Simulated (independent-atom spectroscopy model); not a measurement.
Neutron scattering length density of ErMn₂Ge₂

Material: ErMn₂Ge₂, density 7.832 g/cm³ (from a DFT-relaxed cell). Computed from tabulated neutron scattering lengths and cross sections; absorption goes as the wavelength, and magnetic scattering is left out. The compound holds a resonant absorber, so the scattering length and the 1/v rule are uncertain.

Input settings:

```yaml
task: "neutron"
elements: ["Er", "Mn", "Ge"]
counts: [1, 2, 2]
density: 7.832   # g/cm^3
wavelength: 6.0   # A
hydrogen: "none present"
```

Wavelength 6 Å.

| Quantity | Value |
| --- | --- |
| Scattering length density | 1.86 × 10⁻⁶ Å⁻² |
| Absorption coefficient | 7.08 cm⁻¹ |
| Incoherent coefficient | 0.0252 cm⁻¹ |
| N × coherent cross section (no crystal structure) | 0.312 cm⁻¹ |
| 1/e length, absorption and incoherent | 1.41 mm |
| X-ray scattering length density at Cu Kα (rₑNΣf₁, Henke) | 53.3 × 10⁻⁶ Å⁻² |
